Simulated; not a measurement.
Input file for the program:

Input:
```yaml
crystal:
  lattice:
    - [0.0, 2.2469913252, 2.2469913252]
    - [2.2469913252, 0.0, 2.2469913252]
    - [2.2469913252, 2.2469913252, 0.0]
  atoms:
    - { symbol: O, position: [0.0, 0.0, 0.0] }
    - { symbol: Li, position: [0.25, 0.25, 0.25] }
    - { symbol: Li, position: [0.75, 0.75, 0.75] }
kpoints:
  mp_grid: { grid: [11, 11, 11] }
basis: { xc_grid: 2 }
hamiltonian:
  xc: lda
  pseudopotentials: { kind: paw }
scf:
  occupations: { method: gaussian, width: 0.01 }
relax:
  f_tol: 0.002
  max_steps: 60
  cell: { stress_tol: 0.03 }
output: { eigenvalues: true }
```

Output (shortened):

```
Pseudopotential: O, paw, valence charge 6
Pseudopotential: Li, paw, valence charge 3
Functional definition: SPW92
Crystal: 3 atoms, lattice volume = 22.690 Å³
Basis set: ecut = 420 eV, 459 PW (Γ), exchange–correlation on 48×48×48 points (8 copies of the dense FFT grid, shifted against one another)
Bands: 10, of which v1, the nominal top of the filled ones, is band 6 counted from 1 (5 counted from 0)
Symmetry: 48 space group operations
Space group: Fm-3m (ITA 225), of the structure as read, at distance tolerance 2.8e-5 Å
k-points: 56 of 1331
SCF iter   1: F=—  HF=-961.945808 eV  |F-HF|=—  |Δ(HF+E_count)|=         —  Δρ=1.68e-2  dr2=5.45e-2  ethr=1.77e-3  ⟨swp⟩=4.8  Hψ=3196  notcnv=0
preconditioner: auto → none
SCF iter   2: F=—  HF=-961.924166 eV  |F-HF|=—  |Δ(HF+E_count)|=   2.16e-2  Δρ=5.48e-3  dr2=6.17e-3  ethr=4.55e-4  ⟨swp⟩=2.0  Hψ=1201  notcnv=0
SCF iter   3: F=—  HF=-961.920977 eV  |F-HF|=—  |Δ(HF+E_count)|=   3.19e-3  Δρ=6.59e-4  dr2=5.12e-5  ethr=5.14e-5  ⟨swp⟩=2.2  Hψ=1112  notcnv=0
SCF iter   4: F=—  HF=-961.920961 eV  |F-HF|=—  |Δ(HF+E_count)|=   1.65e-5  Δρ=5.39e-5  dr2=6.13e-7  ethr=4.27e-7  ⟨swp⟩=1.6  Hψ=673  notcnv=0
iter 5 did not close the SCF: its close was put off for the readings that it lacked (scf_convergence_deferred on its scf_iter line)
SCF iter   5: F=-961.920961 eV  HF=-961.920961 eV  |F-HF|=4.81e-9  |Δ(HF+E_count)|=   3.25e-8  Δρ=9.24e-6  dr2=9.94e-9  ethr=5.11e-9  ⟨swp⟩=2.1  Hψ=734  notcnv=0
SCF iter   6: F=-961.920961 eV  HF=-961.920961 eV  |F-HF|=5.85e-11  |Δ(HF+E_count)|=  2.44e-10  Δρ=8.62e-7  dr2=1.02e-10  ethr=8.28e-11  ⟨swp⟩=1.9  Hψ=1614  notcnv=0
SCF 1 converged in 6 iterations: F = -961.920961 eV  dr2 = 1.02e-10
relax step   1: F+E_penalty+E_count = -961.92096091 eV  Δ(F+E_penalty+E_count) = +0.000e0 eV  max|allowed force component| = 2.776e-17 eV/Å  Δτ_max = 0.0000 Å  P = -0.018 GPa  Ω = 22.690 Å³  (6 SCF iters, dr2 threshold 1.00e-7 eV, accepted)
Crystal: 3 atoms, lattice volume = 22.690 Å³
iter 1 solved again at ethr=1.15e-8 eV; its pass at ethr=3.10e-3 eV (dr2=1.38e-6 eV) is discarded
SCF iter   1: F=—  HF=-961.920961 eV  |F-HF|=—  |Δ(HF+E_count)|=         —  Δρ=8.78e-7  dr2=1.08e-10  ethr=1.15e-8  ⟨swp⟩=2.8  Hψ=4665  notcnv=0
preconditioner: auto → none
iter 2 did not close the SCF: its close was put off for the readings that it lacked (scf_convergence_deferred on its scf_iter line)
SCF iter   2: F=-961.920961 eV  HF=-961.920961 eV  |F-HF|=3.07e-12  |Δ(HF+E_count)|=   1.72e-9  Δρ=2.56e-7  dr2=9.02e-12  ethr=1.00e-12  ⟨swp⟩=2.1  Hψ=833  notcnv=0
iter 3 did not close the SCF: its close was put off for the readings that it lacked (scf_convergence_deferred on its scf_iter line)
SCF iter   3: F=-961.920961 eV  HF=-961.920961 eV  |F-HF|=3.41e-13  |Δ(HF+E_count)|=  5.12e-12  Δρ=5.48e-8  dr2=3.95e-13  ethr=1.00e-12  ⟨swp⟩=1.0  Hψ=560  notcnv=0
iter 4 did not close the SCF: its close was put off for the readings that it lacked (scf_convergence_deferred on its scf_iter line)
SCF iter   4: F=-961.920961 eV  HF=-961.920961 eV  |F-HF|=3.41e-13  |Δ(HF+E_count)|=  4.55e-13  Δρ=5.22e-9  dr2=2.67e-15  ethr=1.00e-12  ⟨swp⟩=1.0  Hψ=560  notcnv=0
iter 5 did not close the SCF: its close was put off for the readings that it lacked (scf_convergence_deferred on its scf_iter line)
SCF iter   5: F=-961.920961 eV  HF=-961.920961 eV  |F-HF|=0.00e0  |Δ(HF+E_count)|=    0.00e0  Δρ=2.98e-10  dr2=1.05e-17  ethr=1.00e-12  ⟨swp⟩=1.0  Hψ=560  notcnv=0
SCF iter   6: F=-961.920961 eV  HF=-961.920961 eV  |F-HF|=1.14e-13  |Δ(HF+E_count)|=  1.14e-13  Δρ=3.61e-11  dr2=1.87e-19  ethr=1.00e-12  ⟨swp⟩=1.0  Hψ=1348  notcnv=0
SCF 2 converged in 6 iterations: F = -961.920961 eV  dr2 = 1.87e-19
relax step   2: F+E_penalty+E_count = -961.92096091 eV  Δ(F+E_penalty+E_count) = -5.627e-11 eV  max|allowed force component| = 3.392e-17 eV/Å  Δτ_max = 0.0000 Å  P = -0.018 GPa  Ω = 22.690 Å³  stress off target by 1.76e-2 GPa  SCF on the basis re-selected at …
basis re-selected at this cell: Δ(F+E_penalty+E_count) = -5.627e-11 eV, ΔP =  0.000 GPa vs the last step
the relaxation is at rest under the 48 symmetry operations that the run kept from its start: a minimum is not shown …
SCF converged after 6 iterations
Stability not checked: this state was not tested for a lower state beside it, because too few of the mixer's solves of this state at the end of the SCF gave a …
Free energy (F): -961.920961 eV
Harris-Foulkes:  -961.920961 eV  (|F-HF|=1.14e-13)
Internal energy: -961.920961 eV  (E = F + TS)
E sigma→0 (E₀):  -961.920961 eV
Fermi energy:    5.661942 eV
--- Per-component energies (eV) ---
  E_band       = -166.244388
  E_kinetic    = 223.151014
  E_local      = -547.015754  (includes V_loc(G=0)·N_el)
  E_nonlocal   = -15.471252
  E_hartree    = 178.741930
  E_xc         = -96.295654
  E_vxc        = -124.285020  (∫ρ·V_xc dr)
  E_paw        = -184.547989  (= ΣΔE_a)
  E_vpaw       = -60.109791  (= ΣTr[D̂ρ^β])
  E_aug_tail   = 0.002554  (compensation charges beyond the density's cutoff)
  E_ewald      = -520.582732
  E_core_change = 0.096921  (= ΣΔE_core)
  E_smearing   =  0.000000  (= −TS)
  E_closure    =  0.000000  (closes the sum)
  Σ components = -961.920961   (vs F -961.920961, Δ=0.00e0)
  [band-id]    e_kinetic+e_local+e_nonlocal+2·e_hartree+e_vxc+e_vpaw+e_augmentation_tail = -166.244388   (vs E_band -166.244388, Δ=-9.22e-9)
--- Forces (eV/Å), atoms counted from 1 ---
  atom   1  O      0.00000000     0.00000000     0.00000000
  atom   2  Li     0.00000000     0.00000000     0.00000000
  atom   3  Li     0.00000000     0.00000000     0.00000000
  max |Σ_I F_I| component: 6.48e-17 eV/Å
--- Stress (GPa, compression-positive) ---
       -0.017570       0.000000       0.000000
        0.000000      -0.017570       0.000000
        0.000000       0.000000      -0.017570
  P = ⅓ Tr σ = -0.0176 GPa (-0.176 kbar)
--- Band table (eV; the first three rows and the last of 56) ---
  k-point 0: bands = ["-38.5766", "-38.0990", "-12.0924", "3.1435", "3.1435", "3.1435", "9.0208", "15.2076", "15.2076", "15.2076"]
  k-point 1: bands = ["-38.5652", "-38.1071", "-12.0773", "2.8406", "3.0988", "3.0988", "9.2348", "15.2688", "15.3436", "15.3436"]
  k-point 2: bands = ["-38.5322", "-38.1310", "-12.0355", "2.1046", "2.9813", "2.9813", "9.7956", "15.3414", "15.6256", "15.6256"]
  k-point 55: bands = ["-38.3162", "-38.3006", "-11.8301", "0.9723", "1.5462", "1.6639", "10.4642", "14.0529", "17.7797", "18.0733"]
--- Relaxed structure (1 steps of the walk, 1 accepted, 1 SCFs on fresh bases) ---
  F+E_penalty+E_count = -961.92096091 eV   max|allowed force component| = 3.392e-17 eV/Å   (the final SCF, on the basis selected at the relaxed cell)
  cell:  # Å, volume = 22.6900 Å³
    - [0.0, 2.2469913252, 2.2469913252]
    - [2.2469913252, 0.0, 2.2469913252]
    - [2.2469913252, 2.2469913252, 0.0]
  atoms:
    - { symbol: O, position: [0.0, 0.0, 0.0] }
    - { symbol: Li, position: [0.25, 0.25, 0.25] }
    - { symbol: Li, position: [0.75, 0.75, 0.75] }
```

Cost: very roughly 4 core-seconds on shared cores.

The cell was relaxed with LDA under the symmetry of its start.

Potentials: the later of the program's two PAW sets.

The program is a plane-wave DFT code.
